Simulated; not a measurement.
Input file for the program:

Input:
```yaml
crystal:
  lattice:
    - [-2.3720559807, 2.3720559807, 4.6390561058]
    - [2.3720559807, -2.3720559807, 4.6390561058]
    - [2.3720559807, 2.3720559807, -4.6390561058]
  atoms:
    - { symbol: Al, position: [0.75, 0.25, 0.5] }
    - { symbol: Al, position: [0.0, 0.0, 0.0] }
    - { symbol: In, position: [0.25, 0.75, 0.5] }
    - { symbol: In, position: [0.5, 0.5, 0.0] }
    - { symbol: N, position: [0.673948287, 0.125, 0.048948287] }
    - { symbol: N, position: [0.875, 0.923948287, 0.548948287] }
    - { symbol: N, position: [0.076051713, 0.625, 0.951051713] }
    - { symbol: N, position: [0.375, 0.326051713, 0.451051713] }
kpoints:
  mp_grid: { grid: [8, 8, 8] }
basis: { xc_grid: 2 }
hamiltonian:
  xc: pbe
  pseudopotentials: { kind: paw }
scf:
  occupations: { method: gaussian, width: 0.01 }
relax:
  f_tol: 0.01
  max_steps: 60
  cell: { stress_tol: 0.015 }
output: { eigenvalues: true }
```

Output (shortened):

```
Pseudopotential: Al, paw, valence charge 3
Pseudopotential: In, paw, valence charge 13
Pseudopotential: N, paw, valence charge 5
Functional definition: PBE
Crystal: 8 atoms, lattice volume = 104.409 Å³
Basis set: ecut = 420 eV, 2055 PW (Γ), exchange–correlation on 80×80×80 points (8 copies of the dense FFT grid, shifted against one another)
Bands: 34, of which v1, the nominal top of the filled ones, is band 26 counted from 1 (25 counted from 0)
Symmetry: 8 space group operations
Space group: I-42d (ITA 122), of the structure as read, at distance tolerance 4.7e-5 Å
k-points: 59 of 512 (time reversal used)
SCF iter   1: F=—  HF=-13811.468083 eV  |F-HF|=—  |Δ(HF+E_count)|=         —  Δρ=2.04e-3  dr2=6.03e-3  ethr=1.77e-3  ⟨swp⟩=7.6  Hψ=9269  notcnv=0
preconditioner: auto → Resta (q_TF=auto, 2.429 Å⁻¹)
SCF iter   2: F=—  HF=-13811.468038 eV  |F-HF|=—  |Δ(HF+E_count)|=   4.56e-5  Δρ=1.00e-3  dr2=1.37e-3  ethr=1.16e-5  ⟨swp⟩=2.4  Hψ=3987  notcnv=0  defer=181
SCF iter   3: F=—  HF=-13811.467971 eV  |F-HF|=—  |Δ(HF+E_count)|=   6.68e-5  Δρ=1.73e-4  dr2=4.72e-5  ethr=2.63e-6  ⟨swp⟩=2.0  Hψ=2757  notcnv=0  defer=181
SCF iter   4: F=—  HF=-13811.467968 eV  |F-HF|=—  |Δ(HF+E_count)|=   2.84e-6  Δρ=4.78e-5  dr2=2.48e-6  ethr=9.07e-8  ⟨swp⟩=2.7  Hψ=3116  notcnv=0  defer=181
SCF iter   5: F=—  HF=-13811.467968 eV  |F-HF|=—  |Δ(HF+E_count)|=   2.16e-7  Δρ=1.49e-5  dr2=1.88e-7  ethr=4.76e-9  ⟨swp⟩=2.0  Hψ=3115  notcnv=0  defer=181
SCF iter   6: F=-13811.467968 eV  HF=-13811.467968 eV  |F-HF|=7.95e-9  |Δ(HF+E_count)|=   1.34e-7  Δρ=3.30e-6  dr2=1.34e-8  ethr=1.92e-10  ⟨swp⟩=9.3  Hψ=8293  notcnv=0
SCF 1 converged in 6 iterations: F = -13811.467968 eV  dr2 = 1.34e-8
relax step   1: F+E_penalty+E_count = -13811.46796848 eV  Δ(F+E_penalty+E_count) = +0.000e0 eV  max|allowed force component| = 1.439e-4 eV/Å  Δτ_max = 0.0000 Å  P =  0.000 GPa  Ω = 104.409 Å³  (6 SCF iters, dr2 threshold 1.00e-7 eV, accepted)
Crystal: 8 atoms, lattice volume = 104.409 Å³
iter 1 solved again at ethr=5.54e-8 eV; its pass at ethr=3.10e-3 eV (dr2=2.88e-5 eV) is discarded
SCF iter   1: F=—  HF=-13811.467968 eV  |F-HF|=—  |Δ(HF+E_count)|=         —  Δρ=3.32e-6  dr2=1.37e-8  ethr=5.54e-8  ⟨swp⟩=3.4  Hψ=15517  notcnv=0
preconditioner: auto → Resta (q_TF=auto, 2.429 Å⁻¹)
SCF iter   2: F=—  HF=-13811.467968 eV  |F-HF|=—  |Δ(HF+E_count)|=   1.85e-7  Δρ=2.10e-6  dr2=5.56e-9  ethr=2.64e-11  ⟨swp⟩=2.7  Hψ=3619  notcnv=0
SCF iter   3: F=—  HF=-13811.467968 eV  |F-HF|=—  |Δ(HF+E_count)|=   5.37e-9  Δρ=5.45e-7  dr2=4.14e-10  ethr=1.07e-11  ⟨swp⟩=2.2  Hψ=2829  notcnv=0
iter 4 did not close the SCF: its close was put off for the readings that it lacked (scf_convergence_deferred on its scf_iter line)
SCF iter   4: F=-13811.467968 eV  HF=-13811.467968 eV  |F-HF|=1.09e-11  |Δ(HF+E_count)|=  3.09e-10  Δρ=1.08e-7  dr2=5.94e-12  ethr=1.00e-12  ⟨swp⟩=2.3  Hψ=2920  notcnv=0
iter 5 did not close the SCF: its close was put off for the readings that it lacked (scf_convergence_deferred on its scf_iter line)
SCF iter   5: F=-13811.467968 eV  HF=-13811.467968 eV  |F-HF|=1.82e-12  |Δ(HF+E_count)|=  3.64e-12  Δρ=2.06e-8  dr2=3.05e-13  ethr=1.00e-12  ⟨swp⟩=1.0  Hψ=2006  notcnv=0
iter 6 did not close the SCF: its close was put off for the readings that it lacked (scf_convergence_deferred on its scf_iter line)
SCF iter   6: F=-13811.467968 eV  HF=-13811.467968 eV  |F-HF|=0.00e0  |Δ(HF+E_count)|=  7.28e-12  Δρ=4.50e-9  dr2=1.91e-14  ethr=1.00e-12  ⟨swp⟩=1.0  Hψ=2006  notcnv=0
iter 7 did not close the SCF: its close was put off for the readings that it lacked (scf_convergence_deferred on its scf_iter line)
SCF iter   7: F=-13811.467968 eV  HF=-13811.467968 eV  |F-HF|=7.28e-12  |Δ(HF+E_count)|=  1.82e-12  Δρ=1.06e-9  dr2=7.74e-16  ethr=1.00e-12  ⟨swp⟩=1.0  Hψ=2006  notcnv=0
SCF iter   8: F=-13811.467968 eV  HF=-13811.467968 eV  |F-HF|=3.64e-12  |Δ(HF+E_count)|=  5.46e-12  Δρ=2.31e-10  dr2=6.15e-17  ethr=1.00e-12  ⟨swp⟩=2.0  Hψ=5346  notcnv=0
SCF 2 converged in 8 iterations: F = -13811.467968 eV  dr2 = 6.15e-17
relax step   2: F+E_penalty+E_count = -13811.46796849 eV  Δ(F+E_penalty+E_count) = -2.881e-9 eV  max|allowed force component| = 1.489e-4 eV/Å  Δτ_max = 0.0000 Å  P =  0.000 GPa  Ω = 104.409 Å³  stress off target by 1.03e-3 GPa  SCF on the basis re-selected at …
basis re-selected at this cell: Δ(F+E_penalty+E_count) = -2.881e-9 eV, ΔP = +0.000 GPa vs the last step
the relaxation is at rest under the 8 symmetry operations that the run kept from its start: a minimum is not shown …
SCF converged after 8 iterations
Stability not checked: this state was not tested for a lower state beside it, because too few of the mixer's solves of this state at the end of the SCF gave a …
Free energy (F): -13811.467968 eV
Harris-Foulkes:  -13811.467968 eV  (|F-HF|=3.64e-12)
Internal energy: -13811.467968 eV  (E = F + TS)
E sigma→0 (E₀):  -13811.467968 eV
Fermi energy:    8.949859 eV
--- Per-component energies (eV) ---
  E_band       = 12.712896
  E_kinetic    = 1061.157324
  E_local      = -3177.010620  (includes V_loc(G=0)·N_el)
  E_nonlocal   = 939.959479
  E_hartree    = 1225.636666
  E_xc         = -751.173816
  E_vxc        = -563.473560  (∫ρ·V_xc dr)
  E_paw        = -9759.539596  (= ΣΔE_a)
  E_vpaw       = -699.193484  (= ΣTr[D̂ρ^β])
  E_aug_tail   = 0.000425  (compensation charges beyond the density's cutoff)
  E_ewald      = -3350.497830
  E_smearing   =  0.000000  (= −TS)
  E_closure    =  0.000000  (closes the sum)
  Σ components = -13811.467968   (vs F -13811.467968, Δ=0.00e0)
  [band-id]    e_kinetic+e_local+e_nonlocal+2·e_hartree+e_vxc+e_vpaw+e_augmentation_tail = 12.712897   (vs E_band 12.712896, Δ=3.70e-7)
--- Forces (eV/Å), atoms counted from 1 ---
  atom   1  Al     0.00000000     0.00000000     0.00000000
  atom   2  Al     0.00000000     0.00000000     0.00000000
  atom   3  In     0.00000000     0.00000000     0.00000000
  atom   4  In     0.00000000     0.00000000     0.00000000
  atom   5  N      0.00000000    -0.00014885     0.00000000
  atom   6  N     -0.00014885     0.00000000     0.00000000
  atom   7  N      0.00000000     0.00014885     0.00000000
  atom   8  N      0.00014885     0.00000000     0.00000000
  max |Σ_I F_I| component: 1.02e-17 eV/Å
--- Stress (GPa, compression-positive) ---
        0.000145       0.000000       0.000000
        0.000000       0.000145       0.000000
        0.000000       0.000000      -0.001033
  P = ⅓ Tr σ = -0.0002 GPa (-0.002 kbar)
--- Band table (eV; the first three rows and the last of 59) ---
  k-point 0: bands = ["-6.2668", "-5.6824", "-5.6234", "-5.6234", "-4.6576", "-4.6272", "-4.6272", "-4.5994", "-4.5475", "-4.4493", "-4.4405", "-2.9218", "-2.8857", "-2.8857", "3.6117", "3.9728", "4.0994", "5.3044", "5.3477", "5.3477", "5.4582", "6.6233", …
  k-point 1: bands = ["-6.2114", "-5.6974", "-5.6330", "-5.5741", "-4.6649", "-4.6539", "-4.6267", "-4.5701", "-4.5327", "-4.4468", "-4.4436", "-2.9892", "-2.9680", "-2.8687", "3.5842", "3.7118", "4.0390", "5.1950", "5.2201", "5.6698", "5.9523", "6.5002", …
  k-point 2: bands = ["-6.1114", "-5.7703", "-5.6162", "-5.4455", "-4.6682", "-4.6531", "-4.6087", "-4.5265", "-4.4973", "-4.4420", "-4.4342", "-3.1890", "-3.1438", "-2.8341", "3.1524", "3.2242", "4.0190", "4.9196", "5.7121", "6.0155", "6.1380", "6.6701", …
  k-point 58: bands = ["-5.8356", "-5.8356", "-5.6426", "-5.6426", "-4.6433", "-4.6433", "-4.4743", "-4.4743", "-4.4303", "-4.4303", "-4.0679", "-4.0679", "-3.1275", "-3.1275", "3.4235", "3.4235", "5.2014", "5.2014", "6.1904", "6.1904", "6.6632", "6.6632", …
--- Relaxed structure (1 steps of the walk, 1 accepted, 1 SCFs on fresh bases) ---
  F+E_penalty+E_count = -13811.46796849 eV   max|allowed force component| = 1.489e-4 eV/Å   (the final SCF, on the basis selected at the relaxed cell)
  cell:  # Å, volume = 104.4094 Å³
    - [-2.3720559807, 2.3720559807, 4.6390561058]
    - [2.3720559807, -2.3720559807, 4.6390561058]
    - [2.3720559807, 2.3720559807, -4.6390561058]
  atoms:
    - { symbol: Al, position: [0.7499999999999999, 0.24999999999999997, 0.49999999999999994] }
    - { symbol: Al, position: [0.0, 0.0, 0.0] }
    - { symbol: In, position: [0.24999999999999997, 0.7499999999999999, 0.49999999999999994] }
    - { symbol: In, position: [0.49999999999999994, 0.49999999999999994, 0.0] }
    - { symbol: N, position: [0.6739482869999999, 0.12499999999999992, 0.04894828700000001] }
    - { symbol: N, position: [0.8749999999999999, 0.9239482869999999, 0.548948287] }
    - { symbol: N, position: [0.07605171299999998, 0.625, 0.951051713] }
    - { symbol: N, position: [0.37499999999999994, 0.326051713, 0.451051713] }
```

Cost: roughly 60 core-seconds on shared cores.

The workflow started from a Materials Project entry (that database holds measured and hypothetical structures alike); the Crystallography Open Database copy checked does not list it. Whether it is the stable phase at ambient conditions was not checked. The PBE relaxation kept the symmetry of its start; its stability against distortions is not shown here. Spin–orbit coupling is left out wherever it is not named.

Potentials: the later of the program's two PAW sets.

The program is a plane-wave DFT code.
